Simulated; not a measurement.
Does relaxation matter for the field gradients of PbS with Ba replacing Pb?

Start: a supercell of PbS (rock salt type, Fm-3m) built from a COD entry (the entry's cell lengths or inner coordinates differ somewhat from later room-temperature determinations), with all atoms left at the host's positions.

```
CELL_PARAMETERS angstrom
0.00000 8.89725 8.89725
8.89725 0.00000 8.89725
8.89725 8.89725 0.00000
ATOMIC_POSITIONS crystal
Ba 0.00000 0.00000 0.00000
Pb 0.00000 0.00000 0.33333
Pb 0.00000 0.00000 0.66667
Pb 0.00000 0.33333 0.00000
Pb 0.00000 0.33333 0.33333
Pb 0.00000 0.33333 0.66667
Pb 0.00000 0.66667 0.00000
Pb 0.00000 0.66667 0.33333
Pb 0.00000 0.66667 0.66667
Pb 0.33333 0.00000 0.00000
Pb 0.33333 0.00000 0.33333
Pb 0.33333 0.00000 0.66667
Pb 0.33333 0.33333 0.00000
Pb 0.33333 0.33333 0.33333
Pb 0.33333 0.33333 0.66667
Pb 0.33333 0.66667 0.00000
Pb 0.33333 0.66667 0.33333
Pb 0.33333 0.66667 0.66667
Pb 0.66667 0.00000 0.00000
Pb 0.66667 0.00000 0.33333
Pb 0.66667 0.00000 0.66667
Pb 0.66667 0.33333 0.00000
Pb 0.66667 0.33333 0.33333
Pb 0.66667 0.33333 0.66667
Pb 0.66667 0.66667 0.00000
Pb 0.66667 0.66667 0.33333
Pb 0.66667 0.66667 0.66667
S 0.16667 0.16667 0.16667
S 0.16667 0.16667 0.50000
S 0.16667 0.16667 0.83333
S 0.16667 0.50000 0.16667
S 0.16667 0.50000 0.50000
S 0.16667 0.50000 0.83333
S 0.16667 0.83333 0.16667
S 0.16667 0.83333 0.50000
S 0.16667 0.83333 0.83333
S 0.50000 0.16667 0.16667
S 0.50000 0.16667 0.50000
S 0.50000 0.16667 0.83333
S 0.50000 0.50000 0.16667
S 0.50000 0.50000 0.50000
S 0.50000 0.50000 0.83333
S 0.50000 0.83333 0.16667
S 0.50000 0.83333 0.50000
S 0.50000 0.83333 0.83333
S 0.83333 0.16667 0.16667
S 0.83333 0.16667 0.50000
S 0.83333 0.16667 0.83333
S 0.83333 0.50000 0.16667
S 0.83333 0.50000 0.50000
S 0.83333 0.50000 0.83333
S 0.83333 0.83333 0.16667
S 0.83333 0.83333 0.50000
S 0.83333 0.83333 0.83333
```

Atom numbers follow the list; atoms alike are taken as one site, whose name carries the number of the first.

Level of theory: DFT, PBE, plane waves and PAW, scalar-relativistic, 420 eV cutoff, Γ-centred 2×2×2 k-points, Fermi–Dirac smearing 0.01 eV.

The largest force at the start is 0.50 eV/Å. Relaxing the ions at fixed cell moves them by 0.078 Å at most (atom 30, S) and 0.028 Å rms.

| site | atom | moved (Å) | first shell before | first shell after | V_zz before (10²¹ V/m²) | η before |
| --- | --- | --- | --- | --- | --- | --- |
| Ba | 1 | 0.000 | 6 S at 2.97 Å | 6 S at 3.04 Å | 0.00 | – |
| Pb2 | 2 | 0.017 | 6 S at 2.97 Å | 6 S at 2.95–2.98 Å | -0.020 | 0.16 |
| Pb5 | 5 | 0.001 | 6 S at 2.97 Å | 6 S at 2.96–2.97 Å | -0.040 | 0.00 |
| Pb15 | 15 | 0.018 | 6 S at 2.97 Å | 6 S at 2.91–2.97 Å | 0.11 | 0.00 |
| S28 | 28 | 0.005 | 6 Pb at 2.97 Å | 6 Pb at 2.96–2.97 Å | 0.052 | 0.00 |
| S30 | 30 | 0.078 | 5 Pb at 2.97 Å, 1 Ba at 2.97 Å | 5 Pb at 2.91–2.98 Å, 1 Ba at 3.04 Å | -4.64 | 0.00 |
| S32 | 32 | 0.009 | 6 Pb at 2.97 Å | 6 Pb at 2.95–2.97 Å | 0.089 | 0.35 |

(1) How do the gradients change?

Answers

(1) 

```tsv
site	atom	V_zz after	η after	change of V_zz
Ba	1	0.00	–	0.00
Pb2	2	0.79	0.85	–
Pb5	5	0.028	0.00	+0.07
Pb15	15	-3.56	0.00	-3.67
S28	28	-0.054	0.00	-0.11
S30	30	-3.94	0.00	+0.70
S32	32	-0.22	0.69	–
```

The largest change of V_zz along a kept axis is on Pb15, from 0.11 to -3.56. In per cent, |V_zz| changes by -15 on S (all sites that start above 0.5). V_zz changes sign on Pb15 (same axis), S28 (same axis), Pb5 (same axis). On S32, Pb2 the largest principal value lies along another axis in the second run, so the two V_zz can't be compared directly. Other sites without a gradient aren't listed.

The defect repeats with the cell of 54 atoms, so it feels its images: sites between two images don't show the values beside a lone defect, and zeros or small values of η there can come from the images' arrangement. Spin–orbit coupling is left out, which by the program's warning shifts gradients at and beside heavy atoms such as Pb by some per cent, and by up to a factor of two. With a gap of 0.5 eV on this mesh, small gradients can still move by 0.1 × 10²¹ V/m² or more as the k-mesh gets denser.
Before: The neighbours have not yet relaxed around the defect (largest force 0.50 eV/Å), so a real crystal will differ.
After: The relaxation keeps the site symmetry m-3m of the start, so the impurity can't leave its site; a start off the site could end lower.

Cost: of two timed runs behind this (inputs of 54 atoms), the shorter needed 57 s of wall time and the longer 1.8 min, on 4 threads of Arm Neoverse V2. Launch command: `dft run input.yaml --threads 4 --pin off --max-ram 8192MiB --backend cpu --events-out ev --progress --plain --runs-dir out`. The machines were shared with other jobs. The program was a development build.
